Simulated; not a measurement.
Single run: SnCl$_{2}$

Input:

```yaml
crystal:
  lattice:
    - [3.807149, 0.0, 0.0]
    - [-1.903574, 3.297089, 0.0]
    - [0.0, 0.0, 6.12824]
  atoms:
    - { symbol: Sn, position: [0.0, 0.0, 0.0] }
    - { symbol: Cl, position: [0.3333, 0.6667, 0.249] }
    - { symbol: Cl, position: [0.6667, 0.3333, 0.751] }
  symmetry: { tolerance: 0.0003 }
kpoints:
  mp_grid: { grid: [6, 6, 3], shift: [0, 0, 0] }
magnetization:
  spin_polarized: false
scf:
  occupations: { method: fermi_dirac }
  convergence: { dr2_threshold: 1.0e-14 }
  max_iter: 60
hamiltonian:
  pseudopotentials: { kind: paw }
  xc: r2scan
basis:
  ecutwfc: 500
output:
  forces: true
  stress: true
  eigenvalues: true
```

The command:

```bash
dft run input.yaml --threads 1 --pin off --max-ram 2560MiB --backend cpu --events-out ev --progress --plain --runs-dir out
```

Origin of the cell: a known structure type with other elements, at an estimated volume, so it need not be a known compound.

The smearing width isn't typed, so it takes its default of 0.1 eV.

Output (shortened):

```
Warning: the atoms were moved onto the symmetric positions of the space group found under crystal.symmetry.tolerance 3.0e-4 (fractional; no operation is sought that the atoms, as they stand i […]
Pseudopotentials: kind: paw
Pseudopotential: Sn, paw, valence charge 14, recommended cutoff 500 eV (meta_gga), Sn.paw
Pseudopotential: Cl, paw, valence charge 7, recommended cutoff 500 eV (meta_gga), Cl.paw
Functional definition: r2SCAN
  exchange = r2scan_x(k0 = k0, k1 = k1, a1 = a1)
  correlation = r2scan_c
Crystal: 3 atoms, lattice volume = 76.925 Å³
Basis set: ecut = 500 eV, 1949 PW (Γ), exchange–correlation on 120×120×180 points (64 copies of the dense FFT grid, shifted against one another)
Bands: 18, of which v1, the nominal top of the filled ones, is band 14 counted from 1 (13 counted from 0)
Symmetry: 12 space group operations
[… 8 lines left out …]
Initial density: superposition of atomic densities (neutral atoms: chi_scale 0, normalization atom), corrected by the library's trained network
Functional: x = r2scan, c = r2scan; τ floored in thin density (d = 2e-4 eV/Å³)
SCF iter   1: F=—  HF=-8208.203543 eV  Δρ=5.33e-3  dr2=2.65e-2  dr2_τ=7.35e-3
SCF iter   2: F=—  HF=-8208.232258 eV  Δρ=2.38e-3  dr2=5.27e-3  dr2_τ=2.16e-4
SCF iter   3: F=—  HF=-8208.231862 eV  Δρ=9.22e-4  dr2=5.54e-4  dr2_τ=3.33e-5
SCF iter   4: F=—  HF=-8208.231967 eV  Δρ=1.89e-4  dr2=4.11e-5  dr2_τ=3.54e-6
[… 3 lines left out …]
SCF iter   8: F=—  HF=-8208.231979 eV  Δρ=3.00e-7  dr2=5.11e-11  dr2_τ=4.82e-12
SCF iter   9: F=—  HF=-8208.231979 eV  Δρ=5.15e-8  dr2=2.32e-12  dr2_τ=1.30e-13 (applied; sched 1.00e-12)
SCF iter  10: F=—  HF=-8208.231979 eV  Δρ=5.66e-9  dr2=1.94e-14  dr2_τ=1.30e-15 (applied; sched 1.00e-12)
SCF iter  11: F=-8208.231979 eV  HF=-8208.231979 eV  Δρ=9.84e-10  dr2=6.65e-16  dr2_τ=3.60e-17
SCF 1 converged in 11 iterations: F = -8208.231979 eV  dr2 = 6.65e-16
SCF converged after 11 iterations
Free energy (F): -8208.231979 eV
Harris-Foulkes:  -8208.231979 eV  (|F-HF|=3.64e-12)
Internal energy: -8208.231977 eV  (E = F + TS)
E sigma→0 (E₀):  -8208.231978 eV
Entropy (-TS):   -0.000002 eV (-0.001 meV/atom)
[… 17 lines left out …]
  Σ components = -8208.231979   (vs F -8208.231979, Δ=0.00e0)
--- Forces (eV/Å), atoms counted from 1 ---
  atom   1  Sn    -0.000000    -0.000000     0.000000
  atom   2  Cl    -0.000000    -0.000000     1.453240
  atom   3  Cl     0.000000     0.000000    -1.453240
  max |Σ_I F_I| component: 9.25e-17 eV/Å
--- Stress (GPa, compression-positive) ---
       13.307443       0.000000      -0.000000
        0.000000      13.307443       0.000000
       -0.000000       0.000000       9.717570
  P = ⅓ Tr σ = 12.1108 GPa (121.108 kbar)
```

What is wrong with this input?

It holds a threshold that can't be met: `scf.convergence.dr2_threshold` typed as 1.0e-14. The run converged. It reached the result of a sound input all the same, in 11 SCF iterations against 6.

The run took 10 s on 1 thread of Arm Neoverse N1, with other jobs on the host, peak memory 0.48 GiB, from the program's own first density.
